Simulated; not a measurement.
A distorted cell of SrHfO3 (cubic perovskite):

```xyz
10
Lattice="8.1365 0.0000 0.0000 4.0682 4.0682 0.0000 0.0000 0.0000 4.0682" Properties=species:S:1:pos:R:3 pbc="T T T"
Sr    10.1706     2.0341     2.0341
Sr     6.1024     2.0341     2.0341
Hf     0.0000     0.0000     0.0000
Hf     4.0682     0.0000     0.0000
O      8.1365     2.1841     0.0000
O      4.0682     1.8841     0.0000
O      1.8841     0.0000     0.0000
O      6.2524     0.0000     0.0000
O      0.0000     0.0000     2.0341
O      4.0682     0.0000     2.0341
```

Method: LDA (plane waves to 420 eV, PAW, scalar-relativistic). k mesh 8×8×8 (Γ-centred), Fermi-Dirac smearing 0.05 eV. Compression counts positive. Spin-orbit coupling is left out, though Hf is heavy. SrHfO3 is run without spin polarisation. SrHfO3 was relaxed with its symmetry unable to fall.

Q: What forces act on the atoms (eV/Å, Cartesian)?

A: 
```json
[
 {"atom": "Sr1", "Fx": "0.000", "Fy": "0.000", "Fz": "0.000"},
 {"atom": "Sr2", "Fx": "0.000", "Fy": "0.000", "Fz": "0.000"},
 {"atom": "Hf3", "Fx": "0.000", "Fy": "0.000", "Fz": "0.000"},
 {"atom": "Hf4", "Fx": "0.000", "Fy": "0.000", "Fz": "0.000"},
 {"atom": "O5", "Fx": "0.000", "Fy": "-4.666", "Fz": "0.000"},
 {"atom": "O6", "Fx": "0.000", "Fy": "4.666", "Fz": "0.000"},
 {"atom": "O7", "Fx": "4.666", "Fy": "0.000", "Fz": "0.000"},
 {"atom": "O8", "Fx": "-4.666", "Fy": "0.000", "Fz": "0.000"},
 {"atom": "O9", "Fx": "0.000", "Fy": "0.000", "Fz": "0.000"},
 {"atom": "O10", "Fx": "0.000", "Fy": "0.000", "Fz": "0.000"}
]
```

Q: What is the stress tensor (GPa)?

A: 
```
    7.9      0.0      0.0
    0.0      7.9      0.0
    0.0      0.0      1.4
```
The pressure, a third of the trace, is 5.7 GPa.

(A displaced cell: forces are minus the slopes of the energy, force constants its curvatures, and phonons follow from these.)
